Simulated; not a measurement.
Data:

NiO:
```yaml
crystal:
  lattice:
    - [1.46188, 0.84401, 4.72557]
    - [-1.46188, 0.84401, 4.72557]
    - [0.00000, -1.68803, 4.72557]
  atoms:
    - { symbol: Ni, position: [0.00000, 0.00000, 0.00000], spin: 1.2 }
    - { symbol: O, position: [0.75000, 0.75000, 0.75000] }
    - { symbol: Ni, position: [0.50000, 0.50000, 0.50000], spin: -1.2 }
    - { symbol: O, position: [0.25000, 0.25000, 0.25000] }
```

This is the PBEsol-relaxed structure. Cartesian axes are those of the cell as given.

Q: All from PBEsol in a plane-wave PAW code, unless another level is named. Give the electron effective mass.

A: 0.90 mₑ (isotropic).

Q: Predict the hole effective mass.

A: 0.48, 0.94, 7.5 mₑ (principal values).

Q: What about the smallest direct gap on the standard path?

A: 0.95 eV.

Q: And the weight of the valence-edge state by species (Voronoi cells)?

A: Ni 66 %, O 34 %.

Q: What about the valence-band maximum?

A: off the standard path, at k = (0.141, 0.328, 0.328).

Space group R-3m (nearly rock salt). The cell lies within 0.08 Å of space group Fm-3m (rock salt), so the lower symmetry may be a remainder of the relaxation or due to the spin order. Symmetry was held in the PBEsol relaxation, as lowered by the spin order. Magnetic state: antiferromagnetic, chosen from 5 collinear starts compared on coarse meshes (ties went to the first, and starts can fall back to one state), not a proven ground state. Textbook magnetic order: antiferromagnetic. No Hubbard U is applied.

Potentials: the earlier of the program's two PAW sets. The files were generated under PBE; for other functionals the program regenerates the frozen cores, and for LDA and PBEsol the local potential too.
